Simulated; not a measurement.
Gd:
```
CELL_PARAMETERS angstrom
      3.53967     0.00000     0.00000
     -1.76984     3.06545     0.00000
      0.00000     0.00000     5.64493
ATOMIC_POSITIONS crystal
  Gd 0.33333 0.66667 0.50000
  Gd 0.66667 0.33333 0.00000
```
Starting moments (μB, in the order of the atoms Gd Gd): 7.4 -7.4.

Relaxed with PBEsol.

Q: Which orbitals make up the states near the Fermi level in plane-wave PAW PBEsol?

A: Within 0.5 eV of the Fermi level: Gd 5d 64 %, Gd 4f 28 %. Projections are on Löwdin-orthogonalised atomic valence shells; empty p or d shells of many metals are not among them.

Q: Tabulate the density of states.

A: States/eV per cell of 2 atoms, in 0.25 eV bins, energy from the Fermi level.

| E (eV) | total | Gd 4f | Gd 5d | Gd 6s |
|---|---|---|---|---|
| -4.85 | 0.00 | 0.00 | 0.00 | 0.00 |
| -4.60 | 2.85 | 2.78 | 0.01 | 0.05 |
| -4.35 | 53.31 | 53.08 | 0.08 | 0.12 |
| -4.10 | 0.18 | 0.01 | 0.00 | 0.15 |
| -3.85 | 0.22 | 0.00 | 0.01 | 0.19 |
| -3.60 | 0.27 | 0.00 | 0.02 | 0.23 |
| -3.35 | 0.34 | 0.00 | 0.04 | 0.28 |
| -3.10 | 0.38 | 0.00 | 0.06 | 0.30 |
| -2.85 | 0.43 | 0.00 | 0.08 | 0.32 |
| -2.60 | 0.54 | 0.00 | 0.14 | 0.37 |
| -2.35 | 0.76 | 0.00 | 0.27 | 0.44 |
| -2.10 | 1.68 | 0.01 | 1.02 | 0.59 |
| -1.85 | 1.65 | 0.01 | 1.09 | 0.49 |
| -1.60 | 1.85 | 0.02 | 1.33 | 0.44 |
| -1.35 | 2.26 | 0.03 | 1.78 | 0.38 |
| -1.10 | 2.72 | 0.06 | 2.30 | 0.29 |
| -0.85 | 2.37 | 0.07 | 2.06 | 0.18 |
| -0.60 | 1.88 | 0.07 | 1.61 | 0.14 |
| -0.35 | 4.04 | 0.39 | 3.34 | 0.20 |
| -0.10 | 2.38 | 0.35 | 1.86 | 0.09 |
| 0.15 | 4.12 | 1.08 | 2.67 | 0.19 |
| 0.40 | 4.75 | 2.52 | 1.89 | 0.19 |
| 0.65 | 27.34 | 24.85 | 2.06 | 0.15 |
| 0.90 | 25.54 | 22.80 | 2.41 | 0.14 |
| 1.15 | 2.50 | 1.05 | 1.31 | 0.06 |
| 1.40 | 3.83 | 0.86 | 2.67 | 0.16 |
| 1.65 | 3.62 | 0.51 | 2.77 | 0.16 |
| 1.90 | 3.77 | 0.36 | 2.98 | 0.19 |
| 2.15 | 3.93 | 0.24 | 3.19 | 0.24 |
| 2.40 | 4.11 | 0.17 | 3.45 | 0.24 |
| 2.65 | 2.75 | 0.09 | 2.35 | 0.11 |
| 2.90 | 2.56 | 0.08 | 2.29 | 0.06 |
| 3.15 | 1.25 | 0.03 | 1.12 | 0.03 |
| 3.40 | 1.18 | 0.03 | 1.10 | 0.02 |
| 3.65 | 1.34 | 0.03 | 1.24 | 0.02 |
| 3.90 | 1.38 | 0.02 | 1.29 | 0.02 |
| 4.15 | 1.36 | 0.02 | 1.27 | 0.03 |
| 4.40 | 1.41 | 0.02 | 1.31 | 0.04 |
| 4.65 | 1.50 | 0.02 | 1.37 | 0.06 |

Space group P6_3/mmc (hcp (Mg type)). The PBEsol relaxation kept the symmetry of its start, as lowered by the spin order. Spin order of the final state: antiferromagnetic, chosen from 5 collinear starts compared on coarse meshes (ties went to the first, and starts can fall back to one state), not a proven ground state. Textbook magnetic order: ferromagnetic. The 4f shell is in the valence, and the state reached may lie above the lowest one. No Hubbard U is applied. Scalar-relativistic: spin–orbit coupling is off unless named, which matters more the heavier the elements.

Potentials: the later of the program's two PAW sets.
